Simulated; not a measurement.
Formation energies at 0 K from plane-wave PAW PBE, against the elements in the same set-up, with no fitted corrections:

| phase | ΔH_f (eV/atom) |
|---|---|
| Si3Mo5, I4/mcm (Si on 8h, Si on 4a, Mo on 16k, Mo on 4b) | -0.400 |
| Si2Mo, MoSi2 or CaC2 type | -0.495 |
| SiMo3, A15 (Cr3Si type) | -0.322 |

### Question
Is SiMo3, A15 (Cr3Si type) stable against these phases and the elements?

### Answer
The lowest competing mixture is 0.67 Si3Mo5 + 0.33 Mo (fractions of atoms) at -0.267 eV/atom, so it lies 56 meV/atom below it and is stable within this set. The full set behind this holds at least three quarters of the ordered compounds of these elements in the selection from the Crystallography Open Database that was checked; others could change the result.

Standing as an ambient phase not checked: Si3Mo5, I4/mcm (Si on 8h, Si on 4a, Mo on 16k, Mo on 4b). All cells were relaxed under the symmetry of their starts (and spin orders); stability against distortions was not tested throughout. Rows with no word on spin ran without spin polarisation. Spin–orbit coupling is left out wherever it is not named.

Potentials: the earlier of the program's two PAW sets.

Formation energies count from the lowest solids of the elements computed at the same level, not from gases.
